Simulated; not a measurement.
The relaxed structure here is a generated cell of Ge2Pd: the first start was made by placing the elements on the sites of a structure type, and the end was not matched to a known phase here, so it may be hypothetical.

The end point of a relaxation of Ge2Pd. These are r2SCAN (plane waves to 500 eV, PAW, scalar-relativistic) values and carry that method's errors.

```cif
data_Ge2Pd
_chemical_formula_sum 'Pd1 Ge2'
_space_group_name_H-M_alt 'P 1'
_space_group_IT_number 1
_cell_length_a 3.22501
_cell_length_b 3.22501
_cell_length_c 5.61927
_cell_angle_alpha 90.000
_cell_angle_beta 90.000
_cell_angle_gamma 120.000
loop_
_space_group_symop_operation_xyz
  'x, y, z'
loop_
_atom_site_label
_atom_site_type_symbol
_atom_site_fract_x
_atom_site_fract_y
_atom_site_fract_z
_atom_site_occupancy
Pd1 Pd 0.00000 0.00000 0.00000 1
Ge1 Ge 0.66667 0.33333 0.31785 1
Ge2 Ge 0.33333 0.66667 0.68215 1
```

**Question.** Determine the symmetry and give the standard cell with its independent sites.

**Answer.** Space group P-3m1 (No. 164); a = b = 3.2250 Å, c = 5.6193 Å, α = β = 90.00°, γ = 120.00°

```csv
atom,site,symmetry,x,y,z
Pd,1a,-3m.,0.0000,0.0000,0.0000
Ge,2d,3m.,0.6667,0.3333,0.3178
```

This is the AFLOW prototype AB2_hP3_164_a_d (C6, as in CdI2).

**Question.** Give the shortest distances between elements (the closest pairs, up to four, under 3.6 Å).

**Answer.** Ge–Pd 2.58 Å; Ge–Ge 2.77 Å; Pd–Pd 3.23 Å.

* **Volume per atom**: 16.87 Å³
* **Density**: 8.26 g/cm³
* **Band gap**: zero (metallic)
* **Density of states at the Fermi level**: about 0.39 states/eV/atom (0.05 eV Fermi–Dirac broadening, 17×17×8 k-mesh)

No spin polarisation in the result.

The run could not lose the symmetry of its start: the end is stationary, and may be a saddle point rather than a minimum.
